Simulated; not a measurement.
# Quadrupolar parameters in Sr3B6H2O13

The cell is a diffraction structure from the COD, its atoms then relaxed with PBE in this cell.

Space group P-1 (No. 2); a = 6.6275, b = 6.6706, c = 11.3930 Å, α = 91.06°, β = 94.50°, γ = 93.12°.

```
site  Wyckoff  site symmetry       x       y       z
 Sr1       2i              1  0.4311  0.6213  0.7345
 Sr3       2i              1  0.1238  0.2733  0.5214
 Sr5       2i              1  0.1792  0.7620  0.0275
  B7       2i              1  0.6762  0.2362  0.5589
  B9       2i              1  0.4460  0.1458  0.7230
 B11       2i              1  0.9587  0.6589  0.7726
 B13       2i              1  0.1184  0.0201  0.7986
 B15       2i              1  0.6163  0.7792  0.0649
 B17       2i              1  0.2360  0.0349  0.2981
 H19       2i              1  0.9864  0.3534  0.7467
 H21       2i              1  0.7508  0.6570  0.9058
 O23       2i              1  0.2577  0.6372  0.5223
 O25       2i              1  0.5117  0.7277  0.1641
 O27       2i              1  0.5106  0.2759  0.6244
 O29       2i              1  0.2166  0.9382  0.4173
 O31       2i              1  0.1913  0.2505  0.3087
 O33       2i              1  0.1331  0.7994  0.8052
 O35       2i              1  0.9067  0.0746  0.7877
 O37       2i              1  0.5352  0.7226  0.9569
 O39       2i              1  0.5573  0.9687  0.7312
 O41       2i              1  0.1995  0.1073  0.9180
 O43       2i              1  0.0399  0.4800  0.7154
 O45       2i              1  0.2294  0.1017  0.7039
 O47       2i              1  0.8722  0.5849  0.8832
```

One atom of each set is listed.

Method: Kohn–Sham DFT, r2SCAN, plane waves and PAW, scalar-relativistic, 500 eV cutoff, Γ-centred 3×3×2 k-points, Fermi–Dirac smearing 0.02 eV.

C_Q = eQV_zz/h, which is 24.18 MHz for Q = 1 b and V_zz = 10²¹ V/m²; η = (V_xx − V_yy)/V_zz. ν_Q = 3|C_Q|/[2I(2I − 1)].

⁸⁷Sr: I = 9/2, Q = 305.0 mb; 10B: I = 3, Q = 84.59 mb; 2H: I = 1, Q = 2.858 mb; ¹⁷O: I = 5/2, Q = -25.58 mb. Quadrupole moments are those of Pyykkö's year-2017 table.

Task: Which values are expected at the nuclei?

Result: 

```json
{"site": "Sr1", "atoms": "2", "first shell": "8 O at 2.42–2.70 Å", "C_Q (MHz)": "-34.4", "η": "0.25", "ν_Q (MHz)": "1.43"}
{"site": "Sr3", "atoms": "2", "first shell": "8 O at 2.46–2.74 Å", "C_Q (MHz)": "-36.0", "η": "0.46", "ν_Q (MHz)": "1.50"}
{"site": "Sr5", "atoms": "2", "first shell": "8 O at 2.47–2.81 Å", "C_Q (MHz)": "-49.5", "η": "0.47", "ν_Q (MHz)": "2.06"}
{"site": "B7", "atoms": "2", "first shell": "3 O at 1.35–1.41 Å", "C_Q (MHz)": "5.21", "η": "0.48", "ν_Q (MHz)": "0.521"}
{"site": "B9", "atoms": "2", "first shell": "4 O at 1.43–1.52 Å", "C_Q (MHz)": "-1.40", "η": "0.46", "ν_Q (MHz)": "0.140"}
{"site": "B11", "atoms": "2", "first shell": "4 O at 1.47–1.51 Å", "C_Q (MHz)": "0.588", "η": "0.28", "ν_Q (MHz)": "0.059"}
{"site": "B13", "atoms": "2", "first shell": "4 O at 1.45–1.52 Å", "C_Q (MHz)": "-0.929", "η": "0.98", "ν_Q (MHz)": "0.093"}
{"site": "B15", "atoms": "2", "first shell": "3 O at 1.34–1.41 Å", "C_Q (MHz)": "5.09", "η": "0.49", "ν_Q (MHz)": "0.509"}
{"site": "B17", "atoms": "2", "first shell": "4 O at 1.44–1.53 Å", "C_Q (MHz)": "-1.08", "η": "0.50", "ν_Q (MHz)": "0.108"}
{"site": "H19", "atoms": "2", "first shell": "1 O at 0.98 Å; also 1 O at 1.98 Å", "C_Q (MHz)": "0.243", "η": "0.10", "ν_Q (MHz)": "0.364"}
{"site": "H21", "atoms": "2", "first shell": "1 O at 1.01 Å; also 1 O at 1.66 Å", "C_Q (MHz)": "0.172", "η": "0.12", "ν_Q (MHz)": "0.258"}
{"site": "O23", "atoms": "2", "first shell": "1 B at 1.35 Å; also 3 Sr at 2.54–2.64 Å", "C_Q (MHz)": "4.04", "η": "0.48", "ν_Q (MHz)": "0.606"}
{"site": "O25", "atoms": "2", "first shell": "2 B at 1.41–1.52 Å, angle 119°; also 2 Sr at 2.62–2.65 Å", "C_Q (MHz)": "-4.74", "η": "0.43", "ν_Q (MHz)": "0.711"}
{"site": "O27", "atoms": "2", "first shell": "2 B at 1.41–1.51 Å, angle 123°; also 2 Sr at 2.70–2.73 Å", "C_Q (MHz)": "-5.07", "η": "0.14", "ν_Q (MHz)": "0.761"}
{"site": "O29", "atoms": "2", "first shell": "2 B at 1.41–1.53 Å, angle 118°; also 2 Sr at 2.64–2.74 Å", "C_Q (MHz)": "-4.66", "η": "0.53", "ν_Q (MHz)": "0.699"}
{"site": "O31", "atoms": "2", "first shell": "2 B at 1.47–1.49 Å, angle 122°; also 2 Sr at 2.50–2.69 Å", "C_Q (MHz)": "-5.45", "η": "0.63", "ν_Q (MHz)": "0.818"}
{"site": "O33", "atoms": "2", "first shell": "2 B at 1.47–1.48 Å, angle 122°; also 2 Sr at 2.54–2.55 Å", "C_Q (MHz)": "-5.47", "η": "0.70", "ν_Q (MHz)": "0.821"}
{"site": "O35", "atoms": "2", "first shell": "2 B at 1.46–1.47 Å, angle 119°; also 1 H at 1.98 Å, 1 Sr at 2.47 Å", "C_Q (MHz)": "-4.89", "η": "0.88", "ν_Q (MHz)": "0.733"}
{"site": "O37", "atoms": "2", "first shell": "1 B at 1.34 Å; also 1 H at 1.66 Å, 2 Sr at 2.58–2.64 Å", "C_Q (MHz)": "3.91", "η": "0.43", "ν_Q (MHz)": "0.587"}
{"site": "O39", "atoms": "2", "first shell": "2 B at 1.43–1.44 Å, angle 122°; also 1 Sr at 2.42 Å", "C_Q (MHz)": "-5.50", "η": "0.71", "ν_Q (MHz)": "0.825"}
{"site": "O41", "atoms": "2", "first shell": "2 B at 1.40–1.52 Å, angle 122°; also 2 Sr at 2.64–2.81 Å", "C_Q (MHz)": "-4.55", "η": "0.25", "ν_Q (MHz)": "0.683"}
{"site": "O43", "atoms": "2", "first shell": "1 H at 0.98 Å, 1 B at 1.49 Å, angle 112°; also 3 Sr at 2.69–3.33 Å", "C_Q (MHz)": "-7.47", "η": "0.71", "ν_Q (MHz)": "1.12"}
{"site": "O45", "atoms": "2", "first shell": "2 B at 1.45 Å, angle 120°; also 1 Sr at 2.46 Å", "C_Q (MHz)": "-5.59", "η": "0.90", "ν_Q (MHz)": "0.839"}
{"site": "O47", "atoms": "2", "first shell": "1 H at 1.01 Å, 1 B at 1.51 Å, angle 114°; also 3 Sr at 2.56–3.28 Å", "C_Q (MHz)": "-6.31", "η": "0.87", "ν_Q (MHz)": "0.946"}
```

At O25, O27, O29, O31, O33 and O39 and others V_zz runs parallel to the line that joins its two neighbours (within 8°) in each case. At B7 and B15 V_zz stands upright on the plane through its three neighbours (within 1°) in each case. At H19 and H21 V_zz points along its bond to O (within 2°) in each case.

The largest force is 0.4 eV/Å, so the atoms aren't at the calculated equilibrium and relaxing them would move these values. Without spin–orbit coupling (the program notes it for Sr) the gradients can shift by some per cent, and by up to a factor of two, as the program warns. The entry's hydrogen positions were far off; the other atoms hardly move on relaxation. Where η is near 1 the sign of V_zz means little.

The run took 2.3 min of wall time (2.3 min of CPU time) and 2.1 GiB at its peak, on 1 thread of Intel Xeon Platinum 8375C CPU @ 2.90GHz (Ice Lake) (x86_64; 16 cores open to the job, memory cap 3.0 GiB, no GPU), a shared host with a load of 0.3 a core.
